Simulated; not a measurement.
Zr2AlSi (Amm2), ideal shear of a crystal plane

Computed with an electronic-structure code, DFT PBEsol, scalar-relativistic, plane waves, PAW. The runs took a 420 eV cutoff, a Γ-centred 12×12×5 mesh and Gaussian smearing (0.15 eV). No spin polarisation. Energies are free energies at this smearing, counted from the undisturbed cell; pressure is positive in compression.

Reference structure (relaxed at this level; it needn't be the usual structure):

```yaml
crystal:
  lattice:
    - [-3.83202, 0.00000, 0.00000]
    - [0.00000, -3.78754, 0.00000]
    - [0.00000, 0.00000, 10.11860]
  atoms:
    - { symbol: Zr, position: [0.00000, 0.00000, 0.89534] }
    - { symbol: Zr, position: [0.00000, 0.50000, 0.39534] }
    - { symbol: Zr, position: [0.50000, 0.00000, 0.60463] }
    - { symbol: Zr, position: [0.50000, 0.50000, 0.10463] }
    - { symbol: Al, position: [0.00000, 0.00000, 0.17185] }
    - { symbol: Al, position: [0.00000, 0.50000, 0.67185] }
    - { symbol: Si, position: [0.50000, 0.00000, 0.32918] }
    - { symbol: Si, position: [0.50000, 0.50000, 0.82918] }
```

The cut lies on the cell's a–b face, a (0 0 -1) plane (indices in the standard cell, whose axes needn't be the Cartesian ones shown) of area 14.51 Å², between layers 2.12 Å apart. Vector c is tilted by f times 1·a + 0·b (length 3.832 Å) with the atoms' Cartesian places fixed: one unrelaxed fault a cell. The traction is dγ/du, the slope of γ against the slip u in Å. Some rows repeat others by symmetry and weren't run.

```
     f  γ (mJ/m²) traction (GPa)
0.0000          0             0.0
0.1000        122             6.5
0.2000        498            13.0
0.3000       1080            16.6
0.4000       1665            12.2
0.5000       1915             0.0
0.6000       1665           -12.2
0.7000       1080           -16.6
0.8000        498           -13.0
0.9000        122            -6.5
```

Problem. Read off the first barrier and the stress needed to climb it, and compare with Frenkel's sinusoid.

Solution. The first sampled maximum lies at f = 0.500, a slip of 1.92 Å, with γ ≈ 1915 mJ/m², which stands in for the unstable fault energy γ_us, and the steepest sampled slope before it is 16.6 GPa. A sinusoid γ = γ_us sin²(πu/λ) with its maximum there has λ = 3.83 Å and a largest slope πγ_us/λ = 15.7 GPa (1 mJ/m² per Å = 0.01 GPa).

Problem. Is there a metastable fault on this line?

Solution. Apart from points where γ returns to about zero, no local minimum shows among the samples, so at this sampling the line offers no fault for a dislocation to split on; a fault can still lie off the line.

The cut is rigid; relaxing the faces lowers these energies and usually the stresses.

In a metal these slopes depend on the k mesh and the smearing.

Cost: 6 runs of about 11 core-minutes in all, on Arm Neoverse V1 (shared hosts).